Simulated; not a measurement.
Formation energies at 0 K from DFT-PBEsol with PAW potentials, against the elements in the same set-up, with no fitted corrections:

```tsv
phase	ΔH_f (eV/atom)
MoN2, R3m (Mo on 3a, N on 3a, N on 3a)	0.353
MoN, P6_3mc (Mo on 6c, Mo on 2a, N on 6c, N on 2b)	-0.596
Ge3N4, P6_3/m (Ge on 6h, N on 2c, N on 6h)	-0.146
Ge2Mo, Fddd (Ge on 16f, Mo on 8a)	-0.143
Mo2N, anti-anatase	-0.405
GeMo2N, P6_3/mmc (Ge on 2d, Mo on 4f, N on 2a)	-0.208
```

Is GeMo2N, P6_3/mmc (Ge on 2d, Mo on 4f, N on 2a) stable against these phases and the elements?

The lowest competing mixture is 0.38 Mo2N + 0.38 Ge2Mo + 0.25 MoN (fractions of atoms) at -0.355 eV/atom, so it lies 147 meV/atom above it and would decompose. The full set behind this holds at least three quarters of the ordered compounds of these elements in the selection from the Crystallography Open Database that was checked; others could change the result.

Spin orders computed, not proven ground states: MoN2, R3m (Mo on 3a, N on 3a, N on 3a) ferromagnetic. Constructed cells (a structure type filled with these elements, in neither database checked): Ge2Mo, Fddd (Ge on 16f, Mo on 8a). Typed or built starts, not in the databases checked: GeMo2N, P6_3/mmc (Ge on 2d, Mo on 4f, N on 2a); MoN2, R3m (Mo on 3a, N on 3a, N on 3a). Standing as an ambient phase not checked: MoN, P6_3mc (Mo on 6c, Mo on 2a, N on 6c, N on 2b); Mo2N, anti-anatase. Began spin-polarised and lost the moments: GeMo2N, P6_3/mmc (Ge on 2d, Mo on 4f, N on 2a). Weakly bound layers, chains or molecules computed without a dispersion correction, so cells and soft constants are ill determined: MoN2, R3m (Mo on 3a, N on 3a, N on 3a). Unstable at this level: GeMo2N, P6_3/mmc (Ge on 2d, Mo on 4f, N on 2a). All cells were relaxed under the symmetry of their starts (and spin orders); stability against distortions was not tested throughout. Named crystals with no word on spin ran without spin polarisation. Spin–orbit coupling is left out wherever it is not named.

Potentials: the earlier of the program's two PAW sets. The files were generated under PBE; for other functionals the program regenerates the frozen cores, and for LDA and PBEsol the local potential too.

Formation energies count from the lowest solids of the elements computed at the same level, not from gases.
